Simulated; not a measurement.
SnS (space group Cmcm)

```yaml
crystal:
  lattice:
    - [2.03093, -5.78377, 0.00000]
    - [2.03093, 5.78377, 0.00000]
    - [0.00000, 0.00000, 4.06318]
  atoms:
    - { symbol: Sn, position: [0.87493, 0.12507, 0.25000] }
    - { symbol: Sn, position: [0.12507, 0.87493, 0.75000] }
    - { symbol: S, position: [0.65240, 0.34760, 0.25000] }
    - { symbol: S, position: [0.34760, 0.65240, 0.75000] }
```

The slice is a (010) plane (indices of the conventional cell) through the point (0.652, 0.348, 0.250) (fractional), spanned by u = [110] and v = [001] in vectors of this cell: u (4.06 Å) and v (4.06 Å, at 90° to u). It covers one period; positions are fractions (u, v).

These are r2SCAN+rVV10 (plane waves to 500 eV, PAW, scalar-relativistic) values and carry that method's errors. k mesh 9×9×8. Near the nuclei the fields are pseudised (PAW); where an atom keeps semicore shells as valence, they peak there. SnS was relaxed with its symmetry unable to fall. This is one of several known forms of SnS; the measured ambient cells at hand have space group No. 62.

**Question.** Sketch the valence electron density on this plane as a map.

**Answer.** 
| v \ u | 0.00 | 0.12 | 0.25 | 0.38 | 0.50 | 0.62 | 0.75 | 0.88 |
|---|---|---|---|---|---|---|---|---|
| 0.94 | -0.3 | 0.1 | -0.3 | -0.9 | -1.2 | -0.9 | -0.3 | 0.1 |
| 0.84 | 0.0 | -0.1 | -0.5 | -0.9 | -0.9 | -0.9 | -0.5 | -0.1 |
| 0.75 | -0.3 | -0.4 | -0.6 | -0.6 | -0.5 | -0.6 | -0.6 | -0.4 |
| 0.66 | -0.8 | -0.8 | -0.6 | -0.1 | 0.3 | -0.1 | -0.6 | -0.8 |
| 0.56 | -1.2 | -1.0 | -0.5 | 0.4 | 0.9 | 0.4 | -0.5 | -1.0 |
| 0.47 | -1.2 | -1.0 | -0.5 | 0.5 | 1.0 | 0.5 | -0.5 | -1.0 |
| 0.38 | -0.9 | -0.9 | -0.6 | 0.1 | 0.5 | 0.1 | -0.6 | -0.9 |
| 0.28 | -0.5 | -0.6 | -0.6 | -0.4 | -0.2 | -0.4 | -0.6 | -0.6 |
| 0.19 | 0.0 | -0.2 | -0.5 | -0.8 | -0.8 | -0.8 | -0.5 | -0.2 |
| 0.09 | -0.1 | 0.0 | -0.4 | -0.9 | -1.1 | -0.9 | -0.4 | 0.0 |
| 0.00 | -3.0 | 0.0 | -0.3 | -0.9 | -1.3 | -0.9 | -0.3 | 0.0 |

Values: log₁₀ of the valence density in e/Å³. The scale is logarithmic, as a density can span decades between atoms and voids; values under 0.001 e/Å³ are set to 0.001.
